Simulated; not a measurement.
YPd$_{3}$ (Cu3Au type), relaxed with LDA (plane waves, PAW): a = 4.016 Å, b = 4.016 Å, c = 4.016 Å, α = 90.00°, β = 90.00°, γ = 90.00°.

* **ΔH_f (eV/atom)**: -0.89

**Question.** The same phase is relaxed and computed with r²SCAN in the same code. What are the cell and these values now?

**Answer.** a = 4.0950 Å, b = 4.0950 Å, c = 4.0950 Å, α = 90.00°, β = 90.00°, γ = 90.00°.

ΔH_f (eV/atom): -0.90

Standing as an ambient phase not checked: YPd3, Cu3Au type. All cells were relaxed under the symmetry of their starts (and spin orders); stability against distortions was not tested throughout. Rows with no word on spin ran without spin polarisation. Scalar-relativistic: spin–orbit coupling is off unless named, which matters more the heavier the elements.

Potentials: the later of the program's two PAW sets.

The program is a plane-wave DFT code.

Formation energies count from the lowest solids of the elements computed at the same level, not from gases.
